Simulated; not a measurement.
## Computed sliding energy of a bilayer: As (A7 type, space group R-3m)

Interlayer sliding in a free bilayer taken from bulk As (A7 type, space group R-3m): the upper half of the atoms below is shifted in the plane.

```
As
1.0
    3.78346     0.00000     0.00000
    1.89173     3.27657     0.00000
    0.00000     0.00000    19.65592
As
4
Direct
  0.66667   0.66667   0.37930
  0.00000   0.00000   0.44576
  0.33333   0.33333   0.55424
  0.66667   0.66667   0.62070
```

In-plane vectors a = (3.783, 0.000) Å, b = (1.892, 3.277) Å, area 12.40 Å². The shift is s times the vector a + b (length 6.553 Å), so s = 1 restores the start. Atoms relax along the normal only. γ = [E(shift) − E(0)] / area.

Level of theory: PBE-D3(BJ) (plane waves to 420 eV, PAW, scalar-relativistic). k mesh 10×10×1 (Γ-centred), Fermi-Dirac smearing 0.05 eV. E is the zero-smearing estimate. Forces were relaxed to 0.02 eV/Å only, which leaves the soft interlayer gap uncertain by some hundredths of an Å. As was relaxed with its symmetry unable to fall. γ is measured from zero shift.

```
shift (Å)  γ (meV/Å²)  gap between the layers (Å)
---------  ----------  --------------------------
0.000             0.0                        2.13
0.546             7.8                        2.32
1.092            15.5                        2.71
1.638            16.9                        2.83
2.184            16.5                        2.86
2.730            18.2                        2.91
3.277            23.1                        3.18
3.823            26.3                        3.52
4.369            27.1                        3.64
4.915            26.3                        3.52
5.461            22.5                        3.12
6.007            10.2                        2.40
```

Summary:

Highest computed γ on the line: 435 mJ/m²
Position of the highest point: s = 0.667
Local minima between the ends: s = 0.333
γ at the local minimum along the line, s = 0.333: 265 mJ/m²
Steepest slope dγ/d(shift) before the first maximum (spline): 3.3 GPa
Stacking at the highest point: As above As
Stacking at the lowest point: s = 0.000, As above As
Rise of the interlayer gap from the lowest to the highest point: 1.5 Å

(The slope of γ gives the shear force per area between the displaced halves; near zero shift its curvature is an elastic stiffness.)
